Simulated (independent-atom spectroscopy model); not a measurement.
**X-ray reflectivity of Bi₂Se₃ / V / SiC**

Model calculation of the specular X-ray reflectivity by Parratt recursion with Névot-Croce roughness and Henke factors; no beam divergence or background; θ is the grazing angle of incidence, not 2θ. Photon energy 6930.3 eV; layers from the top.

```tsv
layer	density (g/cm³)	thickness (nm)	roughness of its top (nm)
Bi₂Se₃	6.09	7.78	0.59
V	5.73	28.3	0.48
SiC	3.21	substrate	0.73
```

| θ (°) | log₁₀ R |
| --- | --- |
| 0.08 | -0.02 |
| 0.11 | -0.03 |
| 0.14 | -0.04 |
| 0.17 | -0.05 |
| 0.2 | -0.06 |
| 0.23 | -0.08 |
| 0.26 | -0.09 |
| 0.29 | -0.12 |
| 0.32 | -0.16 |
| 0.35 | -0.23 |
| 0.38 | -0.43 |
| 0.41 | -0.83 |
| 0.44 | -1.01 |
| 0.47 | -1.45 |
| 0.5 | -1.48 |
| 0.53 | -1.54 |
| 0.56 | -1.93 |
| 0.59 | -1.98 |
| 0.62 | -1.84 |
| 0.65 | -2.02 |
| 0.68 | -2.37 |
| 0.71 | -2.29 |
| 0.74 | -2.18 |
| 0.77 | -2.35 |
| 0.8 | -2.70 |
| 0.83 | -2.68 |
| 0.86 | -2.54 |
| 0.89 | -2.65 |
| 0.92 | -3.01 |
| 0.95 | -3.15 |
| 0.98 | -2.94 |
| 1.01 | -2.95 |
| 1.04 | -3.24 |
| 1.07 | -3.55 |
| 1.1 | -3.34 |
| 1.13 | -3.22 |
| 1.16 | -3.38 |
| 1.19 | -3.73 |
| 1.22 | -3.68 |
| 1.25 | -3.46 |

The reflectivity stays below one half from 0.38° on. Away from its ends the grid shows 6 minima deeper than 0.02 in log₁₀ R, and log₁₀ R is -3.5 at 1.25°.
